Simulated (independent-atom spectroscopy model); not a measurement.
**X-ray fluorescence of TbCd₂**

Material: TbCd₂, density 8.865 g/cm³ (from a cell in the Crystallography Open Database). Calculated with the Sherman equation for a thick sample under monochromatic light: primary fluorescence only, ideal detector. Only a fixed set of main lines is modelled (Kα, Kβ; from Sc Lℓ, Lη, Lα, Lβ1-4,6,15, Lγ1-3; from Gd Mα and Mβ, which are rough), and Siegbahn partners within 80 eV are merged at their weighted mean. Lines under 1 keV or 0.3 % are left out.

Conditions: 40 keV photons, incidence 90°, take-off 30° from the surface.

| energy (keV) | assignment | relative intensity | depth (μm) |
| --- | --- | --- | --- |
| 22.984 | Cd Kα2 | 52.3 | 20 |
| 23.174 | Cd Kα1 | 100.0 | 21 |
| 26.083 | Cd Kβ1,3 | 34.6 | 26 |
| 26.644 | Cd Kβ2 | 6.4 | 27 |

The depth is the 1/e sampling depth of each line in this geometry.

No peak is listed for Tb: its lines are not excited, lie outside the range or fall under the cut.
